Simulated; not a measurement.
ZrN:
Space group Fm-3m (No. 225); a = b = c = 4.5860 Å, α = β = γ = 90.00°

| atom | site | symmetry | x | y | z |
|---|---|---|---|---|---|
| N | 4a | m-3m | 0.0000 | 0.0000 | 0.0000 |
| Zr | 4b | m-3m | 0.5000 | 0.5000 | 0.5000 |
(The calculation used a cell of 2 atoms; values per cell refer to that cell.)

Relaxed with r²SCAN.

Task: Tabulate the valence density and the electron localisation function along the shortest Zr–Zr contact (3.24 Å), r²SCAN in a plane-wave PAW code.

Result: 

```tsv
distance from Zr (Å)	density (e/Å³)	ELF
0.32	4.03	0.50
0.49	3.89	0.77
0.65	2.71	0.81
0.81	1.43	0.70
0.97	0.64	0.38
1.13	0.31	0.14
1.30	0.20	0.09
1.46	0.17	0.11
1.62	0.16	0.13
1.78	0.17	0.11
1.95	0.20	0.09
2.11	0.31	0.14
2.27	0.64	0.38
2.43	1.43	0.70
2.59	2.71	0.81
2.76	3.89	0.77
2.92	4.03	0.50
```

The density is the valence pseudo-density with augmentation charge, so density and ELF within about 1 Å of a nucleus are not all-electron values.

Symmetry was held in the r²SCAN relaxation; of distortions, only those at the zone centre were tested. The run is not spin-polarised.

Potentials: the later of the program's two PAW sets.
